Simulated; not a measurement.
BaN (zinc blende, F-43m), DFT-PBEsol with PAW potentials, all energies at zero smearing, with the estimated change up to a 700 eV cutoff added, with one set of potentials and settings (totals compare only within such a set). Cell of 2 atoms (1 Ba, 1 N): -6240.948 eV.

```
element             reference phase  E (eV/atom)
-------  --------------------------  -----------
Ba       Im-3m, 1 atoms in the cell   -5862.7577
N         Pa-3, 8 atoms in the cell    -378.4910
```

Formation energy per atom, worked out: (-6240.948 − 1×(-5862.7577) − 1×(-378.4910))/2 = 0.150 eV/atom (15 kJ per mol of atoms), at 0 K, without zero-point energy or fitted corrections.

The start of the workflow was typed in or built on a structure type; neither database checked (COD, Materials Project) lists it. Whether it is the stable phase at ambient conditions was not checked. The cell was relaxed with PBEsol under the symmetry of its start; its stability against distortions is not shown here. Its formation energy is positive at this level, so the cell may be metastable or incomplete. The references are the lowest solids computed at this level, not always the standard phases (solids in place of the gases). Scalar-relativistic: spin–orbit coupling is off unless named, which matters more the heavier the elements.

Potentials: the earlier of the program's two PAW sets. The files were generated under PBE; for other functionals the program regenerates the frozen cores, and for LDA and PBEsol the local potential too.
